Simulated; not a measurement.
B$_{6}$P (R-3m), relaxed with PBEsol (plane waves, PAW): a = b = 5.970 Å, c = 11.788 Å, α = β = 90.00°, γ = 120.00°.

```
Quantity                         Value
-------------------------------  -----
gap (eV)                          2.39
ΔH_f (eV/atom)                   -0.29
B₀ by P(V) fit (GPa)               204
electron conductivity mass (mₑ)   0.37
```

Question: The same phase is relaxed and computed with r²SCAN in the same code. What are the cell and these values now?

Answer: a = b = 5.980 Å, c = 11.830 Å, α = β = 90.00°, γ = 120.00°.

- gap (eV) = 2.67
- ΔH_f (eV/atom) = -0.33
- B₀ by P(V) fit (GPa) = 206
- electron conductivity mass (mₑ) = 0.36

Standing as an ambient phase not checked: B6P, R-3m (B on 18h, B on 18h, P on 6c). All cells were relaxed under the symmetry of their starts (and spin orders); stability against distortions was not tested throughout.

Potentials: the later of the program's two PAW sets.

The program is a plane-wave DFT code.

Formation energies count from the lowest solids of the elements computed at the same level, not from gases.
